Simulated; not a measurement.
CsGeI3:
```yaml
crystal:
  lattice:
    - [4.12286, 2.38033, 3.39422]
    - [-4.12286, 2.38033, 3.39422]
    - [0.00000, -4.76067, 3.39422]
  atoms:
    - { symbol: Cs, position: [0.59481, 0.59481, 0.59481] }
    - { symbol: Ge, position: [0.11207, 0.11207, 0.11207] }
    - { symbol: I, position: [0.09336, 0.09336, 0.59440] }
    - { symbol: I, position: [0.09336, 0.59440, 0.09336] }
    - { symbol: I, position: [0.59440, 0.09336, 0.09336] }
```

Relaxed with PBEsol. Independent-particle spectrum: no excitons, no local fields, no scissors shift; 0.1 eV broadening; ε₁ of the summed bands alone.

Question: Tabulate the dielectric function from plane-wave PAW PBEsol.

Answer: 

| E (eV) | ε₁ xx | ε₂ xx | ε₁ zz | ε₂ zz |
|---|---|---|---|---|
| 0.0 | 11.26 | 0.00 | 11.40 | 0.00 |
| 0.4 | 12.27 | 0.27 | 12.62 | 0.79 |
| 0.8 | 12.66 | 2.28 | 12.39 | 2.52 |
| 1.2 | 13.48 | 4.30 | 13.19 | 4.55 |
| 1.6 | 12.57 | 9.92 | 11.18 | 9.69 |
| 2.0 | 8.47 | 11.15 | 8.12 | 10.46 |
| 2.4 | 2.45 | 13.14 | 2.35 | 12.53 |
| 2.8 | 1.19 | 7.04 | 1.38 | 6.45 |
| 3.2 | -0.27 | 5.80 | 0.21 | 5.78 |
| 3.6 | 0.19 | 3.60 | 0.49 | 3.64 |
| 4.0 | 1.09 | 2.53 | 1.18 | 2.64 |
| 4.4 | 2.23 | 1.90 | 2.21 | 1.97 |
| 4.8 | 3.34 | 1.95 | 3.32 | 1.93 |
| 5.2 | 4.68 | 2.52 | 4.61 | 2.41 |
| 5.6 | 5.37 | 5.00 | 5.59 | 4.93 |
| 6.0 | 2.57 | 7.41 | 2.66 | 7.50 |
| 6.4 | 0.34 | 5.51 | 0.34 | 5.56 |
| 6.8 | 0.73 | 4.59 | 0.82 | 4.49 |
| 7.2 | 0.28 | 4.44 | 0.31 | 4.53 |
| 7.6 | 0.73 | 3.44 | 0.63 | 3.37 |
| 8.0 | 0.54 | 4.33 | 0.59 | 4.08 |
| 8.4 | 0.22 | 4.15 | 0.28 | 4.26 |
| 8.8 | -1.18 | 3.78 | -1.22 | 3.82 |
| 9.2 | -1.15 | 2.64 | -1.03 | 2.56 |
| 9.6 | -0.86 | 2.31 | -0.73 | 2.34 |
| 10.0 | -0.76 | 1.83 | -0.69 | 1.86 |
| 10.4 | -0.43 | 1.53 | -0.39 | 1.59 |
| 10.8 | -0.15 | 1.44 | -0.10 | 1.50 |
| 11.2 | -0.05 | 1.44 | -0.07 | 1.50 |
| 11.6 | 0.22 | 1.14 | 0.24 | 1.19 |
| 12.0 | 0.64 | 1.45 | 0.55 | 1.55 |

Question: From ε at 0.7 eV (xx: 12.59 + 1.92i), find n, k, the normal reflectivity and the absorption coefficient.

Answer: n = 3.56, k = 0.270, R = 32 %, α = 2kE/ħc = 19000 cm⁻¹.

With all bands, ε∞ without local fields is 11.3 (xx = yy), 11.5 (zz). DFPT, with local fields, gives 10.4 (xx = yy), 10.5 (zz).

Space group R3m. The first step of the workflow began from a Materials Project structure, measured or hypothetical; the Crystallography Open Database files this formula in space group No. 160, but the cells were not matched. Its standing as an ambient phase is unchecked. The PBEsol relaxation kept the symmetry of its start; whether a distortion lowers the energy is not shown. Scalar-relativistic: spin–orbit coupling is off unless named, which matters more the heavier the elements.

Potentials: the later of the program's two PAW sets.
